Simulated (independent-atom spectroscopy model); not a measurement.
Simulated ion backscattering from a thin film (Rutherford cross sections with L'Ecuyer screening, mean atomic weights, no energy loss or resonances); ideal resolution, and atoms about as light as the ion give no peak. Conditions: 2 MeV ⁴He ions, scattering angle 150°.

Q: Which composition gives this spectrum?

```
energy (keV)  relative intensity
        1738                16.3
        1751                17.8
        1796               100.0
```

In this model the signal per atom, relative to the largest, is 0.652 for the peak at 1738, 0.710 for the peak at 1751, 1.00 for the peak at 1796.

A. La₂CdPd₂
B. LaCdPd
C. LaCd₂Pd
D. La₄CdPd

A: D. Assignments: 1738 Pd, 1751 Cd, 1796 La. Intensity over signal per atom gives Pd 16.3/0.652 ≈ 25, Cd 17.8/0.710 ≈ 25, La 100.0/1.00 ≈ 100, in the ratio 1 : 1 : 4.
